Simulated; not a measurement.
A: SrSi2 (space group P4_332), a = 6.4908 Å, b = 6.4908 Å, c = 6.4908 Å, α = 90.00°, β = 90.00°, γ = 90.00°
B: hypothetical Mo (simple cubic), a = b = c = 2.569 Å, α = β = γ = 90.00°
C: hypothetical Zn2SnO4 (normal spinel), a = 8.637 Å, b = 8.637 Å, c = 8.637 Å, α = 90.00°, β = 90.00°, γ = 90.00°
D: Si (space group Pm-3n), a = b = c = 4.866 Å, α = β = γ = 90.00°
E: hypothetical Nb (diamond), a = b = c = 5.806 Å, α = β = γ = 90.00°

Scan: energy against volume (even scaling of the relaxed cell, symmetry kept). One method and one kind of scan serve all of them; meshes and ranges differ. All were relaxed with their symmetry unable to fall. At this level the bands of SrSi2 touch or barely overlap. Mo is run without spin polarisation. Mo was placed on the given prototype; in this space group it isn't among the measured cells at hand, so it is a hypothetical phase, unless it forms under other conditions; the measured ambient cells at hand have space group No. 229. Nb is run without spin polarisation. Nb was placed on the diamond prototype; in this space group it isn't among the measured cells at hand, so it is a hypothetical phase, unless it forms under other conditions; the measured ambient cells at hand have space group No. 229. Si was placed on the given prototype; in this space group it isn't among the measured cells at hand, so whether it has been observed is unchecked; the measured ambient cells at hand have space group No. 227. Zn2SnO4 was placed on the normal spinel prototype, with Sn on the tetrahedral sites and Zn on the octahedral ones; the real compound is an inverse spinel, with Zn on the tetrahedral sites and Zn and Sn sharing the octahedral ones, so this cation order is hypothetical.

Task: Put the candidates in order of bulk modulus (fitted), highest first, for PBEsol (plane waves to 420 eV, PAW, scalar-relativistic).

Result: B (207 GPa), C (167 GPa), D (91.7 GPa), E (77.3 GPa), A (62.5 GPa)

(Under strain, the slope of the energy per volume gives the stress and its curvature an elastic modulus.)
